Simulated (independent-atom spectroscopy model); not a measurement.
**Ca₄Al₆WO₁₆: X-ray fluorescence**

Material: Ca₄Al₆WO₁₆, density 2.989 g/cm³ (from a DFT-relaxed cell). Simulated primary fluorescence of a thick homogeneous sample (Sherman equation, xraylib cascade cross sections); no secondary enhancement or detector response. Only a fixed set of main lines is modelled (Kα, Kβ; from Sc Lℓ, Lη, Lα, Lβ1-4,6,15, Lγ1-3; from Gd Mα and Mβ, which are rough), and Siegbahn partners within 80 eV are merged at their weighted mean. Lines under 1 keV or 0.3 % are left out.

Conditions: 17.479 keV photons, incidence 90°, take-off 30° from the surface.

```
energy (keV)  assignment  relative intensity  depth (μm)
       1.773     W Mα1,2                 1.1         1.1
       1.834        W Mβ                0.35         1.1
       3.690    Ca Kα1,2                 5.5         3.6
       4.013    Ca Kβ1,3                0.84         4.5
       7.387        W Lℓ                 3.5          13
       8.391     W Lα1,2               100.0          18
       8.724        W Lη                 2.0          19
       9.525       W Lβ4                11.2          23
       9.612       W Lβ6                 1.5          24
       9.672       W Lβ1                92.2          24
       9.819       W Lβ3                14.9          25
       9.960    W Lβ2,15                25.8          26
      11.285       W Lγ1                15.5          22
      11.646     W Lγ2,3                 5.3          19
```

The depth is the 1/e sampling depth of each line in this geometry.

**Question.** How do the shares of the listed intensity compare with the atomic fractions?

**Answer.** W: 97.7 % of the intensity, 3.7 % of the atoms; Ca: 2.3 % of the intensity, 14.8 % of the atoms. Excitation, fluorescence yield and absorption in the matrix differ from line to line. No peak is listed for Al, O (not excited, outside the range or under the cut).
